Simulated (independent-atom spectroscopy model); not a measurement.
**X-ray reflectivity of Au / Co / La / InSb / Si**

Model calculation of the specular X-ray reflectivity by Parratt recursion with Névot-Croce roughness and Henke factors; no beam divergence or background; θ is the grazing angle of incidence, not 2θ. Photon energy 8047.8 eV; layers from the top.

```
layer  density (g/cm³)  thickness (nm)  roughness of its top (nm)
   Au            17.02            10.3                       0.38
   Co              8.2            25.8                       0.15
   La             5.59            12.3                       0.26
 InSb             5.17               2                       0.47
   Si             2.33       substrate                       0.22
```

```tsv
θ (°)	log₁₀ R
0.07	-0.01
0.09	-0.02
0.11	-0.02
0.13	-0.02
0.15	-0.03
0.17	-0.03
0.19	-0.04
0.21	-0.04
0.23	-0.04
0.25	-0.05
0.27	-0.05
0.29	-0.06
0.31	-0.07
0.33	-0.07
0.35	-0.08
0.37	-0.09
0.39	-0.11
0.41	-0.12
0.43	-0.14
0.45	-0.17
0.47	-0.20
0.49	-0.24
0.51	-0.29
0.53	-0.37
0.55	-0.47
0.57	-0.60
0.59	-0.77
0.61	-0.95
0.63	-1.20
0.65	-1.55
0.67	-1.74
0.69	-1.65
0.71	-1.65
0.73	-1.67
0.75	-1.56
0.77	-1.47
0.79	-1.47
0.81	-1.52
0.83	-1.58
0.85	-1.67
```

The reflectivity stays below one half from 0.53° on. Away from its ends the grid shows 2 minima deeper than 0.02 in log₁₀ R, and log₁₀ R is -1.7 at 0.85°.
